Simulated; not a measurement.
InP:
```xyz
6
Lattice="4.1215 0.0000 0.0000 -2.0607 3.5693 0.0000 0.0000 0.0000 9.2492" Properties=species:S:1:pos:R:3 pbc="T T T"
In    -1.0300     1.7840     6.1661
In     1.0307     1.7853     0.0000
In     2.0600     0.0000     3.0831
P     -1.0302     1.7843     1.5415
P      1.0306     1.7850     4.6246
P      2.0603     0.0000     7.7076
```

This is the PBEsol-relaxed structure.

Q: All from DFT-PBEsol with PAW potentials, unless another level is named. Predict the electronic character.

A: no gap, with almost no states at the Fermi level (zero-gap or semimetallic).

Q: Predict the formation energy from the elements (no fitted shifts).

A: -0.067 eV/atom.

Space group P6_422. The start of the workflow was typed in or built on a structure type; neither database checked (COD, Materials Project) lists it. It is not the phase usual at ambient conditions (space group No. 216). The cell was relaxed with PBEsol under the symmetry of its start; of distortions, only those at the zone centre were tested. The references are the lowest solids computed at this level, not always the standard phases. Scalar-relativistic: spin–orbit coupling is off unless named, which matters more the heavier the elements.

Potentials: the earlier of the program's two PAW sets. The files were generated under PBE; for other functionals the program regenerates the frozen cores, and for LDA and PBEsol the local potential too.
